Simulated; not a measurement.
An input:

Input:
```yaml
crystal:
  lattice:
    - [-1.9239077031, 2.0506679894, 6.6558032307]
    - [1.9239077031, -2.0506679894, 6.6558032307]
    - [1.9239077031, 2.0506679894, -6.6558032307]
  atoms:
    - { symbol: Ba, position: [0.6453906905, 0.6453906905, 0.0] }
    - { symbol: Ba, position: [0.3546093095, 0.3546093095, 0.0] }
    - { symbol: Pd, position: [0.0, 0.0, 0.0] }
    - { symbol: O, position: [0.8453994763, 0.8453994763, 0.0] }
    - { symbol: O, position: [0.1546005237, 0.1546005237, 0.0] }
    - { symbol: O, position: [0.5, 0.0, 0.5] }
kpoints:
  mp_grid: { grid: [10, 10, 10] }
hamiltonian:
  xc: r2scan
  pseudopotentials: { kind: paw }
scf:
  occupations: { method: gaussian, width: 0.01 }
relax:
  f_tol: 0.01
  max_steps: 60
  cell: { stress_tol: 0.015 }
output: { eigenvalues: true }
```

### Question
How many symmetry operations and irreducible k-points will the run report?

### Answer
8 operations, 171 of 1000 k-points.

### Question
With a cutoff of 500 eV, how many plane waves at Γ?

### Answer
2661.

It took very roughly 3.0 core-minutes on shared server cores.

Space group Immm. The workflow started from a Materials Project entry (that database holds measured and hypothetical structures alike); the Crystallography Open Database files this formula in space group No. 71, but the cells were not matched. Whether it is the stable phase at ambient conditions was not checked. Symmetry was held in the r²SCAN relaxation; whether a distortion lowers the energy is not shown. The run is not spin-polarised. Scalar-relativistic: spin–orbit coupling is off unless named, which matters more the heavier the elements.

Potentials: the later of the program's two PAW sets.

The program is a plane-wave DFT code.
